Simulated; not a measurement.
Each is relaxed and computed with an electronic-structure code at the r²SCAN level (PAW). Which is the only one with a gap?
(A) YAl2Ge2, P-3m1 (Y on 1a, Al on 2d, Ge on 2d)
(B) Y2CI2, P-3m1 (Y on 2d, C on 1a, I on 2d)
(C) Sc2C, P-3m1 (Sc on 2d, C on 1b)
(D) Cr2C, P-3m1 (Cr on 2d, C on 1b)

B, Y2CI2, P-3m1 (Y on 2d, C on 1a, I on 2d). Y2CI2: gap 0.85 eV (indirect); Sc2C: metal; Cr2C: metal; YAl2Ge2: metal. Standing as an ambient phase not checked: Y2CI2, P-3m1 (Y on 2d, C on 1a, I on 2d); Sc2C, P-3m1 (Sc on 2d, C on 1b); Cr2C, P-3m1 (Cr on 2d, C on 1b); YAl2Ge2, P-3m1 (Y on 1a, Al on 2d, Ge on 2d). Weakly bound layers, chains or molecules computed without a dispersion correction, so cells and soft constants are ill determined: Y2CI2, P-3m1 (Y on 2d, C on 1a, I on 2d). All cells were relaxed under the symmetry of their starts (and spin orders); stability against distortions was not tested throughout. Rows with no word on spin ran without spin polarisation. Scalar-relativistic: spin–orbit coupling is off unless named, which matters more the heavier the elements.

Potentials: the later of the program's two PAW sets.
